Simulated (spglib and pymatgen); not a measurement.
InSe structure problem

A powder of InSe is trigonal.

Simulated powder pattern, Ag Kα, λ = 0.560885 Å (kinematic, ideal powder, no thermal factors, no anomalous dispersion; the 18 strongest lines at most, above 1 %, up to 2θ = 30°):

| 2θ (°) | I/Imax (%) |
|---|---|
| 3.73 | 27 |
| 7.47 | 74 |
| 9.26 | 97 |
| 9.51 | 67 |
| 10.45 | 54 |
| 11.10 | 36 |
| 12.67 | 30 |
| 13.57 | 67 |
| 15.50 | 77 |
| 15.93 | 100 |
| 16.53 | 40 |
| 17.62 | 49 |
| 20.98 | 19 |
| 22.30 | 27 |
| 26.46 | 19 |
| 27.53 | 27 |
| 27.73 | 26 |
| 27.78 | 19 |

**Question.** What lattice and cell parameters give these lines?

**Answer.** Centring R, a = b = 4.0467 Å, c = 25.8256 Å, α = β = 90.00°, γ = 120.00°. Lines: 3.73° (0003), 7.47° (0006), 9.26° (1 0 -1 1), 9.51° (0 1 -1 2), 10.45° (1 0 -1 4), 11.10° (0 1 -1 5), 12.67° (1 0 -1 7), 13.57° (0 1 -1 8), 15.50° (1 0 -1 10), 15.93° (1 1 -2 0), 16.53° (0 1 -1 11), 17.62° (1 1 -2 6), 20.98° (2 0 -2 8), 22.30° (0 2 -2 10), 26.46° (1 2 -3 8), 27.53° (2 1 -3 10), 27.73° (1 1 -2 18), 27.78° (3 0 -3 0). The structure behind the pattern has space group R3m, hexagonal axes (No. 160); the lines alone need not fix it.

The structure is the DFT-relaxed one (GGA, GGA+U or r2SCAN) of Materials Project entry mp-22691. Analysis: spglib and pymatgen, 0.01 Å.
